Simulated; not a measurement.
Here is the system:

Relaxed TaC (rock salt):

```xyz
4
Lattice="0.0000 4.4759 4.4759 2.2379 0.0000 2.2379 2.2379 2.2379 0.0000" Properties=species:S:1:pos:R:3 pbc="T T T"
C      0.0000     0.0000     0.0000
C      2.2379     2.2379     4.4759
Ta     2.2379     2.2379     2.2379
Ta     2.2379     4.4759     4.4759
```

The atoms are displaced by Q × the pattern below (from a DFPT mode at L = (0.5, 0.0, 0.0), largest move 1; Q in Å), at fixed cell. It is one choice among 2 degenerate patterns. (q is in reciprocal vectors of the primitive cell; the cell shown is doubled to hold the pattern.)

| atom | x | y | z |
|---|---|---|---|
| C1 | -0.285 | 0.520 | -0.805 |
| C2 | 0.285 | -0.520 | 0.805 |

Atoms not listed stay in place.

Level of theory: PBE (plane waves to 420 eV, PAW, scalar-relativistic). k mesh 9×18×18 (Γ-centred), Fermi-Dirac smearing 0.05 eV. Energies are smeared free energies. With partly filled bands, energies and forces of such displacements shift with the k mesh and the smearing. Spin-orbit coupling is left out, though Ta is heavy. TaC is run without spin polarisation. TaC was relaxed with its symmetry unable to fall. The zero of ΔE is the undisplaced structure.

The scan covers Q from -0.280 to 0.280 Å in 13 points.

**Question.** Which space group does the distorted structure have?

**Answer.** P-1 (No. 2), lowered from Fm-3m.

**Question.** Is this a single well or a double well?

**Answer.** A single well with its minimum at or next to zero displacement.

**Question.** What is the energy change at Q = 0.280 Å?

**Answer.** 1285 meV/cell.

**Question.** What harmonic wavenumber does the curvature at Q = 0 give?

**Answer.** 611 cm⁻¹.

(For displaced atoms, the force is minus the slope of the energy, and its curvature is a force constant, which sets phonon frequencies.)
